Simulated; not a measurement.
Property card for two-dimensional CaO

CaO:
```
CELL_PARAMETERS angstrom
      3.88698     0.00000     0.00000
     -1.94349     3.36622     0.00000
      0.00000     0.00000    31.00000
ATOMIC_POSITIONS crystal
  Ca 0.33333 0.66667 0.46149
  O  0.66667 0.33333 0.46292
  O  0.33333 0.66667 0.53708
  Ca 0.66667 0.33333 0.53851
```
Free-standing layer in the xy plane with vacuum along z and no interaction between images.

Method: PBE (plane waves, PAW). Lattice and atoms are relaxed at this level; other levels are named.

**Structure**

| Property | Result |
|---|---|
| In-plane lattice | a = 3.887 Å |
| Distance between the outermost nuclei | 2.39 Å |

**Electronic structure**

| Item | Value |
|---|---|
| Band gap | 2.82 eV (indirect) |
| Valence-band maximum | at K |
| Conduction-band minimum | at Γ |
| Ionisation potential (Kohn–Sham) | 4.19 eV |
| Electron affinity (Kohn–Sham) | 1.38 eV |
| Electron effective mass, in the valley at Γ | 0.76 mₑ |
| Hole effective mass, in the valley at K | 8.0 mₑ |

Space group P-3m1. The layer was typed in or built on a layer type; whether it exists free-standing was not checked. Symmetry was held in the PBE relaxation; whether a distortion lowers the energy is not shown.

Potentials: the later of the program's two PAW sets.
